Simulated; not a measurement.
Consider the following.

Ga:
```
Ga
1.0
    2.73476     0.00000     0.00000
    0.00000     3.28525     0.00000
   -1.35244     0.00000     3.98866
Ga
2
Direct
  0.86139   0.25000   0.23269
  0.13861   0.75000   0.76731
```

This is the PBEsol-relaxed structure.

Task: All from the unnamed program at the PBEsol level (PAW), unless another level is named. Predict the density of states at the Fermi level.

Result: 0.33 states/eV per atom (mean over ±0.08 eV).

Space group P2_1/m. The workflow started from a Materials Project entry (that database holds measured and hypothetical structures alike); the Crystallography Open Database files this formula in space group No. 63, but the cells were not matched. It is not the phase usual at ambient conditions (space group No. 64). The cell lies within 0.15 Å of space group Cmcm, so the lower symmetry may be a remainder of the relaxation. The cell keeps a stress of up to 0.2 GPa. The PBEsol relaxation kept the symmetry of its start; of distortions, only those at the zone centre were tested. Spin–orbit coupling is left out wherever it is not named.

Potentials: the later of the program's two PAW sets.
